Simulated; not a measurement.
The start is a generated cell, Pb placed in the lonsdaleite structure type. The structure is fully relaxed (lattice and positions, P = 0) with PBE (plane waves to 420 eV, PAW, scalar-relativistic). The first steps use a coarse 8×8×4 k-mesh.

Input geometry:
```
Pb
1.0
    4.91297     0.00000     0.00000
   -2.45649     4.25476     0.00000
    0.00000     0.00000     8.19417
Pb
4
Direct
  0.33333   0.66667   0.05995
  0.66667   0.33333   0.55995
  0.66667   0.33333   0.94005
  0.33333   0.66667   0.44005
```

**Question.** Which atoms feel the largest initial force, and how large is it?

**Answer.** 0.27 eV/Å, on Pb1, Pb2, Pb3, Pb4 (atoms numbered as listed).

**Question.** By how much does the energy per atom fall from start to end?

**Answer.** 0.01 eV/atom.

**Question.** How do the shortest distances between atoms change?

**Answer.** The closest pairs of elements (up to four, under 3.6 Å), start → end: Pb–Pb 3.00 → 3.05 Å.

**Question.** Write out the relaxed structure.

**Answer.** 
Space group P6₃/mmc (No. 194); a = 4.977 Å, b = 4.977 Å, c = 8.200 Å, α = 90.00°, β = 90.00°, γ = 120.00°

```tsv
atom	site	symmetry	x	y	z
Pb	4f	3m.	0.3333	0.6667	0.0627
```

The space group stays P6₃/mmc (No. 194) (the run could not lower it); the end is AFLOW prototype A_hP4_194_f (as in C), with 4 atoms in the primitive cell. Final values are on a 11×11×6 k-mesh of the relaxed cell. No spin polarisation in the result.

The run could not lose the symmetry of its start, so the end can be a saddle point.

The relaxed structure here is a generated cell of Pb: the first start was made by placing the elements on the sites of a structure type, and the end was not matched to a known phase here, so it may be hypothetical. Known forms of Pb include space group No. 225.
